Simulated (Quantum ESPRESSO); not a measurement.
# Electric field gradients in Rb$_{3}$InCl$_{6}$ (changed cell)

```
CELL_PARAMETERS angstrom
      0.00000     5.62036     5.45342
      5.62036     0.00000     5.45342
      5.62036     5.62036     0.00000
ATOMIC_POSITIONS crystal
  Rb 0.75000 0.75000 0.75000
  Rb 0.25000 0.25000 0.25000
  Rb 0.50000 0.50000 0.50000
  In 0.00000 0.00000 0.00000
  Cl 0.77352 0.22648 0.22648
  Cl 0.22648 0.77352 0.77352
  Cl 0.22648 0.77352 0.22648
  Cl 0.77352 0.22648 0.77352
  Cl 0.22800 0.22800 0.77200
  Cl 0.77200 0.77200 0.22800
```
The cell was made here from a computed Materials Project entry: strained by -2 % along the cube axis and by +1 % across it, atoms relaxed (PBE without dispersion, pw.x of a modified build of Quantum ESPRESSO, symmetry kept). The parent is Rb3InCl6 in Fm-3m; whether this form has been observed was not checked. Stability against distortions was not tested.

Principal values are ordered |Vxx| ≤ |Vyy| ≤ |Vzz|, η = (Vxx − Vyy)/Vzz, and C_Q = eQVzz/h is given by its size. Cores are frozen. Against all-electron runs on small test molecules, this scheme's |Vzz| missed by −17 % on In, −3 to −9 % on Cl. Rb had no test against all-electron runs. Spin–orbit coupling is left out, a limit on In. Static lattice: thermal averaging is not included.

Quadrupole moments taken as inputs (sizes, barn, from the tables of PySCF and pymatgen): ⁸⁵Rb 0.276, ¹¹⁵In 0.77, ³⁵Cl 0.0817.

What do the calculations give at each independent site (field gradients by PBE PAW (JTH datasets; density from pw.x of Quantum ESPRESSO, gradients reconstructed from it by a script), 25 Ha, k-mesh 4×4×4 through Γ)?


```tsv
site	site symmetry	Vzz (10²¹ V/m²)	η_Q	∣C_Q∣ (MHz)
Rb1 (atoms 1, 2)	-4m2	under 0.2	–	under 1.3 (⁸⁵Rb)
Rb2 (atom 3)	4/mmm	-1.38	0.00	9.21 (⁸⁵Rb)
In (atom 4)	4/mmm	-3.17	0.00	59.0 (¹¹⁵In)
Cl1 (atoms 5, 6, 7, 8)	m2m	10.28	0.04	20.3 (³⁵Cl)
Cl2 (atoms 9, 10)	4mm	11.08	0.00	21.9 (³⁵Cl)
```
